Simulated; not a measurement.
This cell of ScCuS2 (space group P3m1) is off equilibrium:

```xyz
4
Lattice="3.6493 0.0000 0.0000 -1.8247 3.1604 0.0000 0.0000 0.0000 5.8291" Properties=species:S:1:pos:R:3 pbc="T T T"
Sc     0.0000     0.0000     0.0267
Cu     0.0000     2.1069     2.3125
S      1.8247     1.0535     1.5439
S      0.0000     2.1069     4.5270
```

Level of theory: PBEsol (plane waves to 420 eV, PAW, scalar-relativistic). k mesh 10×10×6 (Γ-centred), Fermi-Dirac smearing 0.05 eV. Energies are smeared free energies. Compression counts positive. As the atoms are clamped, bonds stretch with the cell, which overstates energies and stresses. ScCuS2 is run without spin polarisation. ScCuS2 was relaxed with its symmetry unable to fall.

**Question.** Give the stress tensor in GPa and the pressure.

**Answer.** 
```
    4.5      0.0      0.0
    0.0      4.5      0.0
    0.0      0.0      4.5
```
The pressure, a third of the trace, is 4.5 GPa.

**Question.** It is the relaxed cell deformed to V/V₀ = 0.960, (c/a)/(c/a)₀ = 1.000, c along z, fractional positions held. What is its energy relative to the relaxed cell?

**Answer.** 9.4 meV/atom.

(A scan under strain: stresses follow from slopes of the energy per volume, elastic moduli from its curvatures.)
